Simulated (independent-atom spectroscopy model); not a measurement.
Simulated characterisation of Mn₃GaC

Density 6.923 g/cm³ (from a cell in the Crystallography Open Database); formula mass 247 g/mol; mass fractions Mn 66.9 %, Ga 28.3 %, C 4.9 %.

**Microprobe k-ratios.** k-ratios are calculated against notional pure-element standards by Monte Carlo with 8000 tracks; absorption is included, secondary fluorescence is not, and H to Be give no line. Absorption of lines under 1 keV comes from tables that are poor there, so their k-ratios are uncertain by tens of per cent; lines near an edge of the matrix are ill-defined too.

Beam 10 keV at normal incidence, take-off angle 40°.

```
 line  mass share (%)  k-ratio  k / mass fraction  escaping fraction  mean depth (nm)
Mn Kα            66.9    0.665               0.99               0.99               74
Ga Lα            28.3    0.180               0.64               0.56              130
 C Kα             4.9   0.0241               0.49               0.24              140
```

**Electron backscattering and penetration.** Simulated by single-scattering Monte Carlo in a thick homogeneous target (6000 tracks per energy, so values carry statistical noise): Dirac partial-wave elastic cross sections of free atoms and continuous slowing down by the Joy-Luo formula, without straggling or secondary electrons. Tracks are followed down to 3 % of the beam energy or 100 eV, whichever is larger.

Beam tilt 45° from the normal.

```csv
beam (keV),backscatter coefficient,mean exit energy / beam energy,depth holding 99 % of tracks (nm),median deposition depth (nm),radius holding 90 % of exits (nm)
10,0.39,0.73,390,110,240
15,0.38,0.72,770,220,490
30,0.38,0.73,2500,730,1600
```

Of two timed runs behind this (inputs of 5 atoms), the shorter took 0.53 s of wall time and the longer 1.8 s, on one thread of Intel Xeon at 2.6 GHz (Ice Lake). The hosts were shared with other jobs.
